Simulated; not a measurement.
GaN (rock salt), relaxed with PBEsol (plane waves, PAW): a = b = c = 4.2195 Å, α = β = γ = 90.00°.

```
Property                         Value
-------------------------------  -----
gap (eV)                          0.54
ΔH_f (eV/atom)                   -0.15
B₀ by P(V) fit (GPa)               232
K_Hill (GPa)                       232
G_Hill (GPa)                       155
electron conductivity mass (mₑ)   0.23
Θ_D (K)                            716
```

The same phase is relaxed and computed with r²SCAN in the same code. What are the cell and these values now?

a = b = c = 4.2170 Å, α = β = γ = 90.00°.

- gap (eV): 1.16
- ΔH_f (eV/atom): -0.17
- B₀ by P(V) fit (GPa): 243
- K_Hill (GPa): 244
- G_Hill (GPa): 163
- electron conductivity mass (mₑ): 0.24
- Θ_D (K): 732

Not the usual ambient phase: GaN, rock salt. All cells were relaxed under the symmetry of their starts (and spin orders); stability against distortions was not tested throughout. Spin–orbit coupling is left out wherever it is not named.

Potentials: the later of the program's two PAW sets.

The program is a plane-wave DFT code.

Formation energies count from the lowest solids of the elements computed at the same level, not from gases.
